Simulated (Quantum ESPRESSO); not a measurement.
Band energies of Cs2Se

```
Cs2Se
1.0
    2.93046     1.69190     4.77527
   -2.93046     1.69190     4.77527
    0.00000    -3.38380     4.77527
Se Cs
1 2
Direct
  0.00000   0.00000   0.00000
  0.74969   0.74969   0.74969
  0.25031   0.25031   0.25031
```

PBE (Quantum ESPRESSO, PseudoDojo norm-conserving, 86 Ry, no spin-orbit coupling); path ΓLB1,BZΓX,QFP1Z,LP; energies in eV from the valence-band maximum.

| k (1/Å) | point | band 13 | band 14 | band 15 | band 16 | band 17 | band 18 | band 19 | band 20 |
|---|---|---|---|---|---|---|---|---|---|
| 0.00 | Γ | -7.90 | -7.90 | -0.62 | -0.62 | -0.62 | 1.94 | 3.38 | 3.38 |
| 0.11 |  | -7.91 | -7.88 | -0.63 | -0.60 | -0.60 | 2.07 | 3.43 | 3.43 |
| 0.33 |  | -8.00 | -7.85 | -0.57 | -0.46 | -0.46 | 2.90 | 3.79 | 3.80 |
| 0.55 |  | -8.13 | -7.88 | -0.39 | -0.31 | -0.31 | 3.45 | 4.29 | 4.31 |
| 0.66 | L | -8.19 | -7.89 | -0.35 | -0.29 | -0.29 | 3.50 | 4.39 | 4.41 |
| 0.76 |  | -8.07 | -7.90 | -0.35 | -0.29 | -0.27 | 3.35 | 4.46 | 4.54 |
| 0.98 |  | -7.84 | -7.84 | -0.36 | -0.34 | -0.13 | 2.97 | 4.33 | 4.46 |
| 1.19 | B1 | -7.75 | -7.75 | -0.37 | -0.36 | -0.03 | 2.89 | 4.20 | 4.21 |
| 1.19 | B | -7.75 | -7.75 | -0.37 | -0.36 | -0.03 | 2.89 | 4.20 | 4.21 |
| 1.46 |  | -7.89 | -7.88 | -0.35 | -0.33 | -0.17 | 3.05 | 4.41 | 4.57 |
| 1.73 | Z | -8.20 | -7.89 | -0.35 | -0.29 | -0.29 | 3.50 | 4.40 | 4.40 |
| 1.95 |  | -8.06 | -7.86 | -0.47 | -0.38 | -0.38 | 3.28 | 4.06 | 4.06 |
| 2.17 |  | -7.94 | -7.86 | -0.61 | -0.55 | -0.55 | 2.43 | 3.57 | 3.57 |
| 2.39 | Γ | -7.90 | -7.90 | -0.62 | -0.62 | -0.62 | 1.94 | 3.38 | 3.38 |
| 2.49 |  | -7.89 | -7.89 | -0.63 | -0.61 | -0.59 | 2.05 | 3.41 | 3.43 |
| 2.69 |  | -7.90 | -7.86 | -0.62 | -0.51 | -0.42 | 2.79 | 3.61 | 3.78 |
| 2.89 |  | -7.97 | -7.81 | -0.46 | -0.35 | -0.29 | 3.13 | 3.92 | 4.31 |
| 3.09 |  | -7.98 | -7.75 | -0.41 | -0.23 | -0.17 | 2.88 | 4.17 | 4.90 |
| 3.19 | X | -7.90 | -7.73 | -0.55 | -0.13 | -0.09 | 2.81 | 4.08 | 4.65 |
| 3.19 | Q | -7.90 | -7.73 | -0.55 | -0.13 | -0.09 | 2.81 | 4.08 | 4.65 |
| 3.46 | F | -7.79 | -7.71 | -0.80 | 0.00 | 0.00 | 2.67 | 3.93 | 4.25 |
| 3.59 |  | -7.82 | -7.71 | -0.73 | -0.04 | -0.02 | 2.72 | 3.97 | 4.35 |
| 3.73 | P1 | -7.90 | -7.73 | -0.55 | -0.13 | -0.09 | 2.81 | 4.09 | 4.65 |
| 3.82 |  | -7.94 | -7.76 | -0.48 | -0.19 | -0.14 | 2.88 | 4.20 | 4.77 |
| 4.01 |  | -7.99 | -7.90 | -0.36 | -0.28 | -0.24 | 3.19 | 4.53 | 4.54 |
| 4.19 | Z | -8.20 | -7.89 | -0.35 | -0.29 | -0.29 | 3.50 | 4.40 | 4.40 |
| 4.19 | L | -8.19 | -7.89 | -0.35 | -0.29 | -0.29 | 3.50 | 4.39 | 4.41 |
| 4.28 |  | -8.09 | -7.90 | -0.35 | -0.29 | -0.27 | 3.39 | 4.42 | 4.53 |
| 4.47 |  | -7.97 | -7.83 | -0.41 | -0.24 | -0.19 | 3.01 | 4.36 | 4.68 |
| 4.66 | P | -7.90 | -7.73 | -0.55 | -0.13 | -0.09 | 2.81 | 4.09 | 4.65 |

The PBE gap is indirect, 1.94 eV, from F to Γ; the smallest direct gap is 2.56 eV.

Spin-orbit splittings are left out.

Geometry relaxed with PBEsol.

The structure is a Materials Project entry; no match was found in the copy of COD used, and its stability was not checked.
